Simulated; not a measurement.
Relaxed-ion elastic tensor of AgI (zinc blende, F-43m) in GPa (Voigt order), LDA (plane waves, PAW); density 6.10 g/cm³, 31.98 Å³ per atom.

|  | 1 | 2 | 3 | 4 | 5 | 6 |
|---|---|---|---|---|---|---|
| 1 | 46.4 | 38.8 | 38.8 | 0.0 | 0.0 | 0.0 |
| 2 | 38.8 | 46.4 | 38.8 | 0.0 | 0.0 | 0.0 |
| 3 | 38.8 | 38.8 | 46.4 | 0.0 | 0.0 | 0.0 |
| 4 | 0.0 | 0.0 | 0.0 | 10.8 | 0.0 | 0.0 |
| 5 | 0.0 | 0.0 | 0.0 | 0.0 | 10.8 | 0.0 |
| 6 | 0.0 | 0.0 | 0.0 | 0.0 | 0.0 | 10.8 |

**Question.** Is the crystal mechanically stable?

**Answer.** Yes: the smallest eigenvalue of C is 7.6 GPa.

**Question.** Work out the Voigt, Reuss and Hill averages.

**Answer.** K_V = 41.3, K_R = 41.3, K_H = 41.3; G_V = 8.0, G_R = 6.2, G_H = 7.1 GPa.

**Question.** Give Young's modulus, Poisson's ratio, Pugh's ratio and the universal anisotropy index.

**Answer.** E = 9KG/(3K + G) = 20.2 GPa; ν = 0.42; K/G = 5.81 (ductile by the Pugh limit of 1.75); A_U = 5G_V/G_R + K_V/K_R − 6 = 1.46.

**Question.** Estimate the sound speeds and the Debye temperature.

**Answer.** v_l = √((K + 4G/3)/ρ) = 2890 m/s, v_t = √(G/ρ) = 1080 m/s, mean 1230 m/s; Θ = (h/k)(3n/4πV)^(1/3) v_m = 115 K.

**Question.** Give the Zener ratio and Young's modulus along [100], [110] and [111].

**Answer.** A = 2C44/(C11 − C12) = 2.86; 1/E = S11 − 2(S11 − S12 − S44/2)Γ with Γ = 0, 1/4, 1/3 gives 11.0, 20.9, 29.9 GPa.

**Question.** Solve the Christoffel equation for the three sound speeds along [100], [110], [111].

**Answer.** Eigenvalues of C_ijkl n_j n_l equal ρv² (piezoelectric stiffening left out). In km/s, slowest first: [100] 1.33, 1.33, 2.76; [110] 0.79, 1.33, 2.96; [111] 1.00, 1.00, 3.03.

The cell was relaxed with LDA under the symmetry of its start. No spin polarisation was allowed. Spin–orbit coupling is left out wherever it is not named.

Potentials: the earlier of the program's two PAW sets. The files were generated under PBE; for other functionals the program regenerates the frozen cores, and for LDA and PBEsol the local potential too.
